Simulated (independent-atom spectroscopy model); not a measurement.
# X-ray reflectivity of Nb / B₄C / LiNbO₃ / La / GaAs

Simulated: specular X-ray reflectivity by Parratt recursion with Névot-Croce roughness and Henke factors; no beam divergence or background; θ is the grazing angle of incidence, not 2θ. Photon energy 8047.8 eV; layers from the top.

```
 layer  density (g/cm³)  thickness (nm)  roughness of its top (nm)
    Nb             8.55            22.3                       0.28
   B₄C             2.19            10.8                       0.76
LiNbO₃             4.47            2.15                       0.41
    La             5.94            4.94                       0.56
  GaAs             5.32       substrate                       0.69
```

(θ (°), log₁₀ R): (0.070, -0.01), (0.090, -0.01), (0.110, -0.02), (0.130, -0.02), (0.150, -0.02), (0.170, -0.03), (0.190, -0.03), (0.210, -0.03), (0.230, -0.04), (0.250, -0.04), (0.270, -0.05), (0.290, -0.06), (0.310, -0.07), (0.330, -0.08), (0.350, -0.10), (0.370, -0.13), (0.390, -0.20), (0.410, -0.38), (0.430, -0.83), (0.450, -1.05), (0.470, -1.03), (0.490, -1.01), (0.510, -1.01), (0.530, -1.17), (0.550, -1.62), (0.570, -2.58), (0.590, -1.76), (0.610, -1.39), (0.630, -1.33), (0.650, -1.48), (0.670, -1.84), (0.690, -2.47), (0.710, -2.66), (0.730, -2.27), (0.750, -2.10), (0.770, -2.06), (0.790, -2.09), (0.810, -2.15), (0.830, -2.25), (0.850, -2.42), (0.870, -2.67), (0.890, -2.94), (0.910, -2.97), (0.930, -2.72), (0.950, -2.50), (0.970, -2.39), (0.990, -2.39), (1.010, -2.53), (1.030, -2.84), (1.050, -3.39)

The reflectivity stays below one half from 0.41° on. Away from its ends the grid shows 4 minima deeper than 0.02 in log₁₀ R, and log₁₀ R is -3.4 at 1.05°.
